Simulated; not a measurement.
Ru:
```
Ru
1.0
    3.91705     0.00000     0.00000
   -1.95853     3.39227     0.00000
    0.00000     0.00000    26.00000
Ru
2
Direct
  0.33333   0.66667   0.50000
  0.66667   0.33333   0.50000
```
Free-standing layer in the xy plane with vacuum along z and no interaction between images.

Relaxed with r²SCAN+D4. Special points in fractions of this cell's reciprocal vectors: Γ (0.000, 0.000, 0.000); M (0.500, 0.000, 0.000); K (0.333, 0.333, 0.000).

Q: List the band energies nearest the Fermi level at these points for r²SCAN+D4 in a plane-wave PAW code.

A: In eV from the Fermi level; about four levels below and three above (degenerate sets whole), none deeper than 8.9 eV; points with the same levels are listed once.

| k | below | above |
|---|---|---|
| Γ | -1.96 -1.96 -1.88 -1.88 | 0.73 0.73 1.02 |
| M | -2.84 -0.53 -0.42 -0.26 | 1.00 1.57 1.89 |
| K | -1.62 -1.62 -0.29 -0.29 | 1.90 2.77 2.77 |

Space group P6/mmm (flat honeycomb-type). The layer was typed in or built on a layer type; whether it exists free-standing was not checked. It is flat by the symmetry kept. The r²SCAN+D4 relaxation kept the symmetry of its start; its stability against distortions is not shown here. The workflow began spin-polarised and lost its moments. The pairwise dispersion correction was not fitted to metals. Spin–orbit coupling is left out wherever it is not named.

Potentials: the later of the program's two PAW sets.
